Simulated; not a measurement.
Cs$_{2}$AgBiBr$_{6}$ in space group Fm-3m (No. 225; Bi on 4a, Ag on 4b, Cs on 8c, Br on 24e) at seven volumes, PBE in a plane-wave PAW code, atoms relaxed at each in a fixed cubic cell. One row is withheld.

```
V (Å³/atom)  P (GPa)  gap on the k-mesh (eV)
-----------  -------  ----------------------
34.401             ?                       ?
35.535          1.52                    1.22
36.669          0.68                    1.27
37.804          0.00                    1.32
38.938         -0.56                    1.37
40.072         -1.00                    1.42
41.206         -1.36                    1.47
```

Problem. Fit the shown pressures and predict the withheld one.

Solution. Third-order Birch–Murnaghan: P = (3/2)B₀(x^(7/2) − x^(5/2))[1 + (3/4)(B′ − 4)(x − 1)] with x = (V₀/V)^(2/3). Least squares on the six rows gives V₀ = 37.798 Å³/atom, B₀ = 20.46 GPa, B′ = 6.02. At V = 34.401, x = 1.0648 and P = 2.55 GPa. The run itself gave 2.54 GPa.

Problem. Do the same for the gap.

Solution. A parabola in y = ln(V/V₀) gives E_g = 1.32 + (1.7)y + (1)y² eV; at y = -0.0942 that is 1.17 eV. The run gave 1.16 eV.

Symmetry was held in the PBE relaxation; phonons show weakly imaginary modes. No spin polarisation was allowed. Spin–orbit coupling is left out wherever it is not named.

Potentials: the later of the program's two PAW sets.
